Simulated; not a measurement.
An acoustic mirror alternates quarter-wave layers of high and low impedance; the larger the ratio, the fewer layers.

The reference row is bcc W. Each row is paired with the reference. Frequency 5 GHz, 4 pairs, polycrystalline averages.

Where the numbers come from: density: PBEsol, relaxed cell; longitudinal speed: PBEsol, elastic tensor, Hill average.

Runs started from generated or typed cells of the structure named: bcc W. Not checked to be the ambient phase: LaGa2 (P6/mmm, hP3); YB2 (P6/mmm, hP3); YGa2 (P6/mmm, hP3). Spin–orbit coupling is left out unless named.

```csv
crystal,density (g/cm³),v_l (km/s)
"bcc W, reference",19.45,5.23
"LaGa2 (P6/mmm, hP3)",6.67,4.71
"YB2 (P6/mmm, hP3)",5.17,8.63
"YGa2 (P6/mmm, hP3)",6.25,5.09
Ti3Al (P6₃/mmc),4.39,6.72
```

The figures follow from the printed values by these rules: Z = ρ v_l; layer = v_l/4f; ratio = larger Z over smaller Z; isolation ≈ 20 × 4 × log₁₀(ratio), up to a constant set by the substrate.

### Question
From the table, find impedance, quarter wave, impedance ratio and isolation for YB2 (P6/mmm, hP3).

### Answer

- Z = 5.17 × 8.63 = 44.62 MRayl
- quarter wave: 8.63 km/s/(4 × 5 GHz) = 432 nm
- impedance ratio: larger of 44.62/101.72 and its inverse = 2.280
- isolation: 20 × 4 × log₁₀(2.280) = 29 dB

### Question
Which order results for impedance ratio (highest first)?

### Answer
The same steps for every row:

```tsv
crystal	impedance (MRayl)	quarter wave (nm)	impedance ratio	isolation (dB)
bcc W, reference	101.72	262	1.000	0
LaGa2 (P6/mmm, hP3)	31.42	236	3.237	41
YB2 (P6/mmm, hP3)	44.62	432	2.280	29
YGa2 (P6/mmm, hP3)	31.81	255	3.198	40
Ti3Al (P6₃/mmc)	29.50	336	3.448	43
```

Ranking by impedance ratio, highest first: Ti3Al (3.448 ± 0.11), LaGa2 (P6/mmm, hP3) (3.237 ± 0.10) ≈ YGa2 (P6/mmm, hP3) (3.198 ± 0.10), YB2 (P6/mmm, hP3) (2.280 ± 0.072). The ± follows from allowances picked for this note (density 1 %, longitudinal speed 3 %), carried to first order and added in quadrature, each row's own inputs moving alone; ≈ joins neighbours closer than their two ± added in quadrature.

Sputtered films are textured or amorphous and softer than these crystals; shear waves need a mirror of their own. Where several phases of a formula are at hand, those over 0.1 eV/atom above the lowest were not drawn (by r²SCAN where it compared them, else by the largest value; a layered or molecular lowest phase counts only with a dispersion term); other phases could lie lower still. Rows are a sample by related chemistry or structure, familiar materials first, kept where one row at least reaches a ratio of 2.5. Limits of the draw: impedance over 8 MRayl; for moduli and speeds, an anisotropy index under 2.5, no layered crystals; no unfamiliar magnets, and cubic perovskites only if shown or known to be stable. As a rule kept out of such tables: 4f compounds, open-shell compounds run without a Hubbard term, cells found unstable in the tests at hand, cells close to a higher symmetry, and runs set to a pressure or over 12 % in volume from the crystal's fullest run.
